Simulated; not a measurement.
SiOs (CsCl type, space group No. 221) at seven volumes, r²SCAN in a plane-wave PAW code, scaled uniformly. One row is withheld.

```
V (Å³/atom)  P (GPa)
-----------  -------
11.517             ?
11.896         22.70
12.276         10.41
12.656          0.00
13.035         -8.75
13.415        -16.07
13.795        -22.02
```

### Question
Fit the shown pressures and predict the withheld one.

### Answer
P = (3/2)B₀(x^(7/2) − x^(5/2))[1 + (3/4)(B′ − 4)(x − 1)] with x = (V₀/V)^(2/3). Least squares on the six rows gives V₀ = 12.655 Å³/atom, B₀ = 316 GPa, B′ = 4.90. At V = 11.517, x = 1.0648 and P = 37.53 GPa. The run itself gave 37.28 GPa.

Space group Pm-3m (CsCl type). The first step of the workflow began from a Materials Project structure, measured or hypothetical; the Crystallography Open Database copy checked does not list it. COD files the formula under space group No. 198, so this cell is another polymorph or a model. Whether it is the stable phase at ambient conditions was not checked. The r²SCAN relaxation kept the symmetry of its start; its stability against distortions is not shown here. No spin polarisation was allowed. Scalar-relativistic: spin–orbit coupling is off unless named, which matters more the heavier the elements.

Potentials: the earlier of the program's two PAW sets.
